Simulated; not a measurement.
## Collinear states of LiTiCl₃

The calculation used DFT PBE, scalar-relativistic, plane waves, PAW.

```cif
data_structure
_symmetry_space_group_name_H-M 'P 1'
_symmetry_Int_Tables_number 1
_cell_length_a 5.0592
_cell_length_b 5.0592
_cell_length_c 4.8603
_cell_angle_alpha 90.000
_cell_angle_beta 90.000
_cell_angle_gamma 90.000
_cell_volume 124.40
loop_
_atom_site_label
_atom_site_type_symbol
_atom_site_fract_x
_atom_site_fract_y
_atom_site_fract_z
_atom_site_occupancy
Li1 Li 0.50000 0.50000 0.50000 1
Ti1 Ti 0.00000 0.00000 0.50000 1
Cl1 Cl 0.00000 0.50000 0.50000 1
Cl2 Cl 0.50000 0.00000 0.50000 1
Cl3 Cl 0.00000 0.00000 0.00000 1
```

| Quantity | Value |
| --- | --- |
| plane-wave cutoff | 420 eV |
| Γ-centred k-mesh | 8×8×8 |
| occupation rule | Gaussian smearing, 0.1 eV |
| list of starting moments (μB, in atom order) | 0 1 0 0 0 |
| check for lower electronic states after the SCF | off |

Each order was relaxed in cell and atoms. A propagation vector, in units of the reciprocal vectors, doubles the cell, which takes an equally dense mesh. Site moments are spin moments in atom-centred spheres that scale with the neighbour distance. The states are those that the runs reached from these starts; a lower one can exist.

**Question.** Order the starts by the energy of the state that they reach, lowest first.
A. no spin
B. ferromagnetic
C. antiferromagnetic, doubled cell, propagation vector (0, 1/2, 0)

**Answer.** C (0.00 meV/atom), B (5.27 meV/atom), A (79.5 meV/atom).

```tsv
start	ends	energy above lowest (meV/atom)	site moments (μB)	gap on mesh (eV)	volume (Å³/atom)
no spin	non-magnetic	79.5	none over 0.05	metal	24.09
ferromagnetic	ferromagnetic	5.27	Ti +1.45	metal	25.39
antiferromagnetic, doubled cell, propagation vector (0, 1/2, 0)	antiferromagnetic	0.00	Ti +1.41, Ti -1.41	metal	25.24
```

Cost: 3 runs of about 6.3 core-minutes in all, on Intel Xeon (Skylake/Cascade Lake) (shared hosts).